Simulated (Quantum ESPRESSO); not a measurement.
```xyz
9
Lattice="4.7836 0.0000 0.0000 -2.3918 4.1427 0.0000 0.0000 0.0000 5.2812" Properties=species:S:1:pos:R:3 pbc="T T T"
P      3.6114     1.9136     1.7332
P      1.3207     2.1707     5.2540
P      2.2433     0.0584     3.4936
N      1.2344     1.0795     4.1307
N      3.2315     0.5292     2.3703
N      2.7095     2.5340     0.6099
O     -1.0221     2.9840     2.9381
O      0.3187     1.7656     1.1777
O      0.7034     3.5359     4.6986
```
The cell comes from the Materials Project (a computed structure). It is PNO in P3₂; whether this form has been observed was not checked. Stability against distortions was not tested. Forces on the atoms reach 0.13 eV/Å at this level.

A lattice sum over point charges, one formal value an element (P +5, N -3, O -2), with no Sternheimer factor, costs far less than a self-consistent run. Taken along the main axis of each site's self-consistent tensor, it gives:

```tsv
site	V along that axis, point charges (a.u.)
N (atoms 4, 5, 6)	0.525
O (atoms 7, 8, 9)	0.520
```

### Question
How do the values of the PAW reconstruction of the field gradient on a scalar-relativistic PBE ground state (a modified build of Quantum ESPRESSO, JTH datasets) compare?

### Answer
| site | Vzz, PAW (a.u.) | PAW over point charges |
|---|---|---|
| N | 0.636 | 1.2 |
| O | 1.532 | 2.9 |
  Cores are frozen. Against all-electron runs on small test molecules, this scheme's |Vzz| missed by under 1 % on N, −2 to +6 % on O. P had no test against all-electron runs.
